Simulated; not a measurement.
In PBEsol in a plane-wave PAW code, SiBCN in the trigonal phase (P3m1; B on 1b, Si on 1c, C on 1b, N on 1c) relaxes to a = 2.862 Å, c = 4.635 Å. B has 4 nearest neighbours from 1.60 Å (tetrahedral); Si has 4 nearest neighbours from 1.78 Å (tetrahedral); N has 4 nearest neighbours from 1.74 Å (tetrahedral). Its formation energy from the elements is -0.41 eV/atom, with no fitted shifts.

The Kohn–Sham gap is 2.40 eV (indirect). The valence maximum lies at Γ and the conduction minimum at K (2 equivalent valleys). The screened hybrid HSE06 puts the gap at 3.59 eV. Electrons at the band edge weigh 0.28, 0.52, 0.52 mₑ (principal values).

The bulk modulus is 264 GPa. The relaxed-ion elastic constants in GPa are C11 = 524, C12 = 153, C13 = 77.5, C14 = 42.4, C33 = 731, C44 = 176. The elastic constants imply a Debye temperature near 1260 K. Perturbation theory gives ε∞ = 6.06 (xx = yy), 5.97 (zz). Letting the ions move raises it to ε0 = 11.4 (xx = yy), 9.09 (zz). Born charges are B +2.05, Si +2.85, C -2.59, N -2.32 e. The phonon dispersion is stable (no imaginary branch). Without the LO–TO term the highest mode at Γ lies at 1010 cm⁻¹.

The start of the workflow was typed in or built on a structure type; neither database checked (COD, Materials Project) lists it. Its standing as an ambient phase is unchecked. The PBEsol relaxation kept the symmetry of its start. The volume moved by -19 % from the start of the relaxation. The references are the lowest solids computed at this level, not always the standard phases (solids in place of the gases).

Potentials: the earlier of the program's two PAW sets. The files were generated under PBE; for other functionals the program regenerates the frozen cores, and for LDA and PBEsol the local potential too.
